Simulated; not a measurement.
The relaxed structure here is a generated cell of Mo: the first start was made by placing the elements on the sites of a structure type, and the end was not matched to a known phase here, so it may be hypothetical. Known forms of Mo include space group No. 229.

A relaxed structure of Mo. Space group P4₁2₁2 (No. 92). Computed with r2SCAN (plane waves to 500 eV, PAW, scalar-relativistic).

```cif
data_Mo4
_chemical_formula_sum 'Mo4'
_space_group_name_H-M_alt 'P 1'
_space_group_IT_number 1
_cell_length_a 4.95267
_cell_length_b 4.95267
_cell_length_c 2.67378
_cell_angle_alpha 90.000
_cell_angle_beta 90.000
_cell_angle_gamma 90.000
loop_
_space_group_symop_operation_xyz
  'x, y, z'
loop_
_atom_site_label
_atom_site_type_symbol
_atom_site_fract_x
_atom_site_fract_y
_atom_site_fract_z
_atom_site_occupancy
Mo1 Mo 0.19027 0.19027 0.50000 1
Mo2 Mo 0.69027 0.30973 0.25000 1
Mo3 Mo 0.30973 0.69027 0.75000 1
Mo4 Mo 0.80973 0.80973 0.00000 1
```

- Volume per atom: 16.40 Å³
- Band gap: no gap (metallic)
- Density of states at the Fermi level: about 0.88 states/eV/atom (0.05 eV Fermi–Dirac broadening, 8×8×14 k-mesh)
- Shortest distances: Mo–Mo 2.63 Å
- k-mesh: 8×8×14

Band energies at high-symmetry points (eV from the Fermi level; labels of this space group; no spin-orbit coupling), from −5 eV up to 1.3 eV:

| point | energies |
|---|---|
| Γ | -4.30 -4.27 -4.27 -3.16 -2.87 -2.87 -2.38 -2.09 -0.89 0.09 0.09 0.64 0.96 |
| X | -4.33 -4.33 -3.40 -3.40 -2.60 -2.60 -2.06 -2.06 0.30 0.30 1.04 1.04 |
| M | -4.67 -4.67 -4.60 -4.60 -3.66 -3.66 -2.55 -2.55 -1.98 -1.98 -0.34 -0.34 1.12 1.12 |
| Z | -4.74 -4.74 -4.38 -4.38 -2.53 -2.53 -2.17 -2.17 -1.58 -1.58 -0.73 -0.73 0.55 0.55 |
| R | -4.95 -4.95 -4.22 -4.22 -3.40 -3.40 -1.78 -1.78 -1.49 -1.49 0.09 0.09 0.58 0.58 |
| A | -4.52 -4.52 -4.52 -4.52 -3.14 -3.14 -3.14 -3.14 -0.99 -0.99 -0.99 -0.99 |

No spin polarisation in the result.

The run could not lose the symmetry of its start, so the end can be a saddle point.
